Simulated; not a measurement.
B₀ against volume per atom: a fit and a prediction

Computed values for 9 crystals follow; one value of B₀ is withheld.

Where the numbers come from: B₀: r²SCAN, Birch–Murnaghan fit of energy against volume; volume per atom: r²SCAN, relaxed cell.

Runs started from generated or typed cells of the structure named: Ge; MgO; Si; diamond. Whether these are the forms stable at ambient conditions was not checked: SrAg5 (P6/mmm, hP6); Ba2CuO2Cl (R-3m, hR6); Cs2PtC2 (P-3m1, hP5); SiC (P6₃mc, hP32). No claim is made that these are known or stable phases: GeSi (wurtzite). Of the phases: the Γ and L minima of Ge lie closer than these levels can tell, and the real crystal has its minimum at L; diamond is metastable against graphite at zero pressure. Spin–orbit coupling is left out unless named.

```csv
crystal,V (Å³/atom),B₀ (GPa)
"SrAg5 (P6/mmm, hP6)",21.63,68.2
GeSi (wurtzite),21.30,84.1
"Ba2CuO2Cl (R-3m, hR6)",25.04,46.7
Ge (diamond type),22.83,(withheld)
"Cs2PtC2 (P-3m1, hP5)",29.24,26.8
MgO (rock salt),9.29,167
Si (diamond type),20.17,96.8
"SiC (P6₃mc, hP32)",10.33,227
diamond,5.64,450
```

Use the 8 complete rows to fit a straight line of ln(B₀) on ln(volume per atom), then estimate B₀ for Ge.

Logarithms (x, y): SrAg5 (P6/mmm, hP6) (3.074, 4.222); GeSi (wurtzite) (3.059, 4.432); Ba2CuO2Cl (R-3m, hR6) (3.220, 3.844); Cs2PtC2 (P-3m1, hP5) (3.376, 3.288); MgO (2.229, 5.118); Si (3.004, 4.573); SiC (P6₃mc, hP32) (2.335, 5.425); diamond (1.730, 6.109). Means: x̄ = 2.753, ȳ = 4.626. Sums of products about the means: Sxx = 2.362, Sxy = −3.51. Slope k = −3.51/2.362 = −1.49; intercept c = 4.626 − (−1.49) × 2.753 = 8.728; r² = 0.92. For Ge, x = 3.128, so y = 8.728 + (−1.49) × 3.128 = 4.067 and B₀ = e^(4.067) = 58.4 GPa.

The calculation gives 70.7 GPa, a factor of 1.21 above the estimate. The fitted rows scatter by a factor of 1.32 (standard error of the fit), so this miss is within the scatter, in the logarithm; the row farthest from the line is Cs2PtC2 (P-3m1, hP5). The usual reason for the trend: a modulus is an energy per volume, so compact lattices are stiff. The line is a summary of these rows, no law.

Where several phases of a formula are at hand, those over 0.1 eV/atom above the lowest were not drawn (by r²SCAN where it compared them, else by the largest value; a layered or molecular lowest phase counts only with a dispersion term); other phases could lie lower still. The rows are a sample with a lean to familiar crystals, kept because the fitted rows follow a line with r² over 0.75 in the expected sense, which many samples do not; the withheld row is never an end of the range. Limits of the draw: no layered crystals, B₀′ of 2 to 8; no unfamiliar magnets, and cubic perovskites only if shown or known to be stable. As a rule kept out of such tables: 4f compounds, open-shell compounds run without a Hubbard term, cells found unstable in the tests at hand, cells close to a higher symmetry, and runs set to a pressure or over 12 % in volume from the crystal's fullest run.
